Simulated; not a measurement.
LiCmTe₂ (NaFeO2-type structure)

Computed with an electronic-structure code (plane waves, PAW, 420 eV cutoff): PBEsol, scalar-relativistic, collinear spin, Γ-centred 8×8×8 mesh, 0.05 eV Gaussian smearing; PAW files: the program's generated set soft_2.

```cif
data_structure
_symmetry_space_group_name_H-M 'P 1'
_symmetry_Int_Tables_number 1
_cell_length_a 7.3568
_cell_length_b 7.3568
_cell_length_c 7.3568
_cell_angle_alpha 34.325
_cell_angle_beta 34.325
_cell_angle_gamma 34.325
_cell_volume 112.91
loop_
_atom_site_label
_atom_site_type_symbol
_atom_site_fract_x
_atom_site_fract_y
_atom_site_fract_z
_atom_site_occupancy
Li1 Li 0.50000 0.50000 0.50000 1
Cm1 Cm 0.00000 0.00000 0.00000 1
Te1 Te 0.24649 0.24649 0.24649 1
Te2 Te 0.75351 0.75351 0.75351 1
```

The structure was built from a prototype; whether the compound forms in it isn't claimed.

Magnetic state: ferromagnetic, site spin moments Cm 6.72 μB.

Cell and atoms are those of this level's equilibrium.

Path: Γ–T–H2 | H0–L–Γ–S0 | S2–F–Γ, with Γ = (0.000, 0.000, 0.000), T = (0.500, 0.500, 0.500), H2 = (0.811, 0.189, 0.500), H0 = (0.500, -0.189, 0.189), L = (0.500, 0.000, 0.000), S0 = (0.344, -0.344, 0.000), S2 = (0.656, 0.000, 0.344), F = (0.500, 0.000, 0.500) in reciprocal vectors of the calculation's cell.

Task: Is it a metal or an insulator, and if it has a gap, where are the band edges on this path?

Result: An insulator with a gap of 0.16 eV on the path, the valence band topping at Γ and the conduction band bottoming at F; the smallest direct gap is 0.53 eV.

Bands as a text map, energy in eV from the Fermi level (dashes), each leg drawn with the same width, + spin up, o spin down, # both:
```
  5.57 | o#+     +#  o+++#+oo +++##  #  oo+++# +++ oooo#oo  ++ 
  5.14 |#+       #+##+  o+ +ooooo +o  ###+ ##+o   ## +++++o  ##
  4.71 |o       o+oooooo#ooo######o+   ooo#+#++oooo####o#o##ooo
  4.29 | ooo o##+ +o#o##o####+#+##oo#oo o+#   o##o+  oo o+#o+# 
  3.86 |+++o####ooo######  ooo###o###++++o o o +++###+  +o##o +
  3.43 |ooo#+++++#+++    ####+++++##+oooo##o+o#ooo#oo###oo#++#o
  3.00 |+##+     ++ ++++#oo++++++++ #+#+####o#ooo  +#++ +#oo##+
  2.57 |##ooooooo#  oooo ++#       + o###o##+++##++++#ooo++ oo#
  2.14 |oo oooooooooo +++++ o       #ooo ++++++++oo   +++ +##oo
  1.71 |+++++++++++ +++++  + o   ooo ++++++++  ++  o      o  ++
  1.29 |###o#####++++       + ooo   +###oo       ++ oo   o +###
  0.86 |ooooooooooooooooooooo#######ooooooooooooooo##ooooo#oooo
  0.43 |ooooooooooooooooooooooooooooooooooooooooooooo#oo##ooooo
  0.00 |++----------------------------+++-------------++-----++
 -0.43 |++++++++                     +++++                  +++
 -0.86 |o  +    ++++          +++++++#ooo#+                +o#o
 -1.29 |oooo#oooo#oo##oo     +ooooo#ooooo###     ####+++ +#o#oo
 -1.71 |   oo++ ######++########### +o   o####### ooo####o     
 -2.14 |oo##########  ####+#       ###ooo#o## ####+++########oo
 -2.57 |++    o +  o#+   +#########+##+++##+##    +##+   o#o#++
 -3.00 |+++++++###+++###############+++++++#########+++++++++++
 -3.43 |++++++##+##++##############++++++++#++#############++++
 -3.86 |     o+++++##+######+++++##o       ##o###+   +++++#o   
 -4.29 |  oo#+     ++#++++++#####+ +#    o#  ++++##o     # +o  
 -4.71 |##++                         ####+         +#####   +##
 -5.14 |                                                       
 -5.57 |                                                       
 -6.00 |                                                       
        Γ      T      HH       L       Γ       SS      F      Γ
```

Formal charges Li⁺, Cm³⁺, Te²⁻ leave Cm³⁺ with an open 5f⁷ shell. A part-filled shell gives a gap only if something splits it: here on each such atom exchange fills one spin channel and leaves the other empty, so the half-filled shell acts almost as a closed one, and the gap is 0.16 eV.

Semilocal functionals without a U place occupied f levels too high and empty ones too low, so gaps that touch them come out too small. No spin–orbit coupling, a notable omission for heavy elements. The run wasn't fully tested for a lower electronic state. Site moments are of spin, integrated over atomic spheres. Spin–orbit coupling shifts the heavy anion's p levels by more than this gap and may close it. Only parallel moments were tried, so the real magnetic order may be another.

Timing: the run behind this (4 atoms in its input, 3 SCF iterations) took 26 s of wall time on 4 threads of Intel Xeon Platinum 8488C (Sapphire Rapids), with a peak memory of 1.4 GiB. The command was `dft run input.yaml --threads 4 --pin off --max-ram 4096MiB --backend cpu --events-out ev --progress --plain --runs-dir out`. The host was shared, so the time is rough. The program was a development build.
